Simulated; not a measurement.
Rb2S:
```
Rb2S
1.0
    0.00000     3.88511     3.88511
    3.88511     0.00000     3.88511
    3.88511     3.88511     0.00000
Rb S
2 1
Cartesian
  5.82767   5.82767   5.82767
  1.94256   1.94256   1.94256
  0.00000   0.00000   0.00000
```

Relaxed with r²SCAN.

Give the Bader charges and basin volumes of the independent atoms, plane-wave PAW r²SCAN.



```csv
atom,Bader charge (e),Bader volume (Å³)
Rb1,+0.77,30.8
S3,-1.55,46.4
```

Space group Fm-3m (anti-fluorite). The first step of the workflow began from a Materials Project structure, measured or hypothetical; the Crystallography Open Database files this formula in space group No. 225, but the cells were not matched. Whether it is the stable phase at ambient conditions was not checked. The r²SCAN relaxation kept the symmetry of its start; its stability against distortions is not shown here.

Potentials: the later of the program's two PAW sets.
